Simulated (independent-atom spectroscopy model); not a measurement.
# Ion backscattering of Rb₂Te₂Pt

Material: Rb₂Te₂Pt, density 5.816 g/cm³ (from a DFT-relaxed cell). Simulated ion backscattering from a thin film (Rutherford cross sections with L'Ecuyer screening, mean atomic weights, no energy loss or resonances); ideal resolution, and atoms about as light as the ion give no peak.

Conditions: 3 MeV ⁷Li ions, scattering angle 120°.

```
energy (keV)  assignment  relative intensity  kinematic factor  cross section (b/sr)
        2344          Rb                45.2            0.7812                  3.11
        2543          Te                89.3            0.8478                  6.15
        2693          Pt               100.0            0.8977                  13.8
```

**Question.** How do the shares of the listed intensity compare with the atomic fractions?

**Answer.** Pt: 42.6 % of the intensity, 20.0 % of the atoms; Te: 38.1 % of the intensity, 40.0 % of the atoms; Rb: 19.3 % of the intensity, 40.0 % of the atoms. The Rutherford cross section grows roughly as Z².
